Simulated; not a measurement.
AgI (wurtzite), relaxed with r²SCAN (plane waves, PAW): a = b = 4.651 Å, c = 7.597 Å, α = β = 90.00°, γ = 120.00°.

```
Quantity                         Result
-------------------------------  ------
gap (eV)                           1.86
ΔH_f (eV/atom)                    -0.31
B₀ by P(V) fit (GPa)               29.0
K_Hill (GPa)                       29.0
G_Hill (GPa)                        4.9
ε∞                                 4.59
electron conductivity mass (mₑ)    0.20
Θ_D (K)                            97.1
```

**Question.** The same phase is relaxed and computed with PBEsol in the same code. What are the cell and these values now?

**Answer.** a = 4.5602 Å, b = 4.5602 Å, c = 7.4522 Å, α = 90.00°, β = 90.00°, γ = 120.00°.

- gap (eV): 1.23
- ΔH_f (eV/atom): -0.19
- B₀ by P(V) fit (GPa): 34.1
- K_Hill (GPa): 34.1
- G_Hill (GPa): 6.4
- ε∞: 5.48
- electron conductivity mass (mₑ): 0.15
- Θ_D (K): 110

All cells were relaxed under the symmetry of their starts (and spin orders); stability against distortions was not tested throughout. Rows with no word on spin ran without spin polarisation. Scalar-relativistic: spin–orbit coupling is off unless named, which matters more the heavier the elements.

Potentials: the later of the program's two PAW sets.

The program is a plane-wave DFT code.

Formation energies count from the lowest solids of the elements computed at the same level, not from gases.
